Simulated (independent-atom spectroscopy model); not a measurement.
**Nd₃ReO₇: electron backscattering and penetration**

Material: Nd₃ReO₇, density 7.687 g/cm³ (from a DFT-relaxed cell). Monte Carlo simulation with 6000 electron tracks, free-atom Dirac elastic cross sections and the Joy-Luo stopping power; no straggling, secondaries or channelling.

Input settings:

```yaml
task: "sem"
elements: ["Nd", "Re", "O"]
counts: [3, 1, 7]
density: 7.687   # g/cm^3
beam_energy: [5, 25, 50]   # keV
tilt: 45   # deg
```

Beam tilt 45° from the normal.

| beam (keV) | backscatter coefficient | mean exit energy / beam energy | depth holding 99 % of tracks (nm) | median deposition depth (nm) | radius holding 90 % of exits (nm) |
| --- | --- | --- | --- | --- | --- |
| 5 | 0.46 | 0.75 | 130 | 36 | 76 |
| 25 | 0.49 | 0.78 | 1700 | 470 | 950 |
| 50 | 0.51 | 0.79 | 5100 | 1400 | 2900 |

Run: 2.5 s of CPU time on 1 thread of Intel(R) Xeon(R) Processor @ 2.60GHz (shared host), peak memory 0.87 GiB.
